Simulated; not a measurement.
Input and command of a plane-wave DFT calculation:

```yaml
crystal:
  lattice:
    - [-1.931163839, 1.931163839, 4.4387319766]
    - [1.931163839, -1.931163839, 4.4387319766]
    - [1.931163839, 1.931163839, -4.4387319766]
  atoms:
    - { symbol: Ga, position: [0.0, 0.0, 0.0] }
    - { symbol: Si, position: [0.3686143441, 0.3686143441, 0.0] }
    - { symbol: Si, position: [0.6313856559, 0.6313856559, 0.0] }
    - { symbol: Ru, position: [0.75, 0.25, 0.5] }
    - { symbol: Ru, position: [0.25, 0.75, 0.5] }
basis:
  ecutwfc: 420
kpoints:
  mp_grid: { grid: [6, 6, 6] }
hamiltonian:
  xc: pbesol
scf:
  occupations: { method: gaussian, width: 0.1 }
output:
  forces: true
  stress: true
  eigenvalues: true
```

```bash
dft run input.yaml --threads 1 --pin off --max-ram 2560MiB --backend cpu --events-out ev --progress --plain --runs-dir out
```

Processor: Intel(R) Xeon(R) Platinum 8488C (Sapphire Rapids), 1 thread, on a host shared with other jobs.

Task: How long does it run, and how much memory does it take?

Result: About 2.9 s on 1 thread of Intel(R) Xeon(R) Platinum 8488C (Sapphire Rapids), on a shared host, peak memory 0.45 GiB. It solves 32 bands at 30 k points (the mesh reduced by symmetry) with about 1315 plane waves, in 7 SCF iterations.
